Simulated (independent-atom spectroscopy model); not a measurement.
# Angle-resolved photoemission from 0.4 nm Be on MgO

Model calculation of the angle-resolved photoelectron peak ratio of a uniform film on a substrate, with effective attenuation lengths from TPP-2M inelastic mean free paths (nominal band gaps) corrected for elastic scattering by the single-scattering albedo, Dirac-Hartree-Slater cross sections, magic-angle geometry in the dipole approximation. Angles are from the surface normal. Film Be (1.83 g/cm³) on MgO (3.58 g/cm³), photon energy 9251.7 eV, peaks Be 1s (film) and Mg 1s (substrate).

Attenuation lengths: 15.3 nm for the film peak in the film, 13.5 nm for the substrate peak in the film and 12.8 nm in the substrate.

The ratio is R = R∞·[1 − exp(−d/(L_f cos θ))]/exp(−d/(L_s cos θ)), with L_f and L_s the first two lengths and R∞ = 0.02198 the ratio of the bulk signals, which holds the third.

```
emission angle (°)  film/substrate ratio
                 0              0.000586
                10              0.000595
                20              0.000624
                30              0.000678
                40              0.000768
                45              0.000834
                50              0.000920
                55               0.00103
```
